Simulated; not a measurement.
NbB₂:
```xyz
3
Lattice="3.1078 0.0000 0.0000 -1.5539 2.6914 0.0000 0.0000 0.0000 3.3293" Properties=species:S:1:pos:R:3 pbc="T T T"
B      0.0000     1.7943     1.6647
B      1.5539     0.8971     1.6647
Nb     0.0000     0.0000     0.0000
```

Relaxed with PBE. Special points in fractions of this cell's reciprocal vectors: Γ (0.000, 0.000, 0.000); M (0.500, 0.000, 0.000); K (0.333, 0.333, 0.000); A (0.000, 0.000, 0.500); L (0.500, 0.000, 0.500); H (0.333, 0.333, 0.500).

Problem. List the band energies nearest the Fermi level at these points for PBE (plane waves, PAW).

Solution. In eV from the Fermi level; about four levels below and three above (degenerate sets whole), none deeper than 8.9 eV; points with the same levels are listed once.

```tsv
k	below	above
Γ	-4.28 -4.28 -4.24 -3.18	1.23 1.23 3.06 3.06
M	-5.18 -4.41 -4.23	0.32 1.70 2.54
K	-8.44 -3.75 -3.75	0.03 0.03 1.08
A	-1.73 -1.73 -1.15 -1.15	0.60 4.26 7.19
L	-8.18 -6.20 -5.75 -3.42	2.09 2.90 3.50
H	-6.17 -4.30 -4.30	2.17 4.51 4.51
```

Space group P6/mmm. The workflow started from an entry of the Crystallography Open Database (COD). Whether it is the stable phase at ambient conditions was not checked. The PBE relaxation kept the symmetry of its start; its stability against distortions is not shown here. The run is not spin-polarised. Spin–orbit coupling is left out wherever it is not named.

Potentials: the later of the program's two PAW sets.
